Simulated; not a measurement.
**Property card for ZnS**

ZnS:
```
CELL_PARAMETERS angstrom
      0.00000     2.48321     2.48321
      2.48321     0.00000     2.48321
      2.48321     2.48321     0.00000
ATOMIC_POSITIONS crystal
  Zn 0.00000 0.00000 0.00000
  S  0.50000 0.50000 0.50000
```

Space group Fm-3m (No. 225), rock salt; conventional cell a = b = c = 4.9664 Å, α = β = γ = 90.00°.

Method: DFT-LDA with PAW potentials. The cell and atoms are relaxed at this level. Other levels are named where they apply.

### Cell and energy

| Quantity | Result |
|---|---|
| Volume per atom | 15.31 Å³ |
| Density | 5.28 g/cm³ |
| Formation energy from the elements (no fitted shifts) | -0.57 eV/atom |

### Electronic structure

| Quantity | Value |
|---|---|
| Electronic character | metallic (no gap) |
| Density of states at the Fermi level | 0.17 states/eV per atom (mean over ±0.08 eV) |

### Mechanics

| Quantity | Result |
|---|---|
| Bulk modulus (Birch–Murnaghan fit) | 108 GPa |
| Pressure derivative B′ | 4.5 |
| Elastic constants (relaxed ions, GPa) | C11 = 175, C12 = 74.1, C44 = 58.1 |
| Mechanical stability | stable (all eigenvalues of C positive) |
| Hill bulk and shear moduli | 108 and 54.8 GPa |
| Young's modulus | 141 GPa |
| Poisson's ratio | 0.28 |
| Debye temperature from the elastic constants | 430 K |

### Phonons

| Quantity | Value |
|---|---|
| Highest zone-centre frequency | 15.0 meV |
| Zone-centre stability | no imaginary mode at Γ |
| Dynamical stability on the path | unstable, down to 83i cm⁻¹ |

This is a known high-pressure phase of the composition, computed here at zero pressure and temperature. The cell was relaxed with LDA under the symmetry of its start. As this level gives no gap, shear constants depend on the k-mesh and smearing (Fermi–Dirac, 0.1 eV here). As this level gives no gap, phonon frequencies hold no LO–TO term and depend on the k-mesh and smearing (Fermi–Dirac, 0.1 eV here). The references are the lowest solids computed at this level, not always the standard phases.

Potentials: the later of the program's two PAW sets.
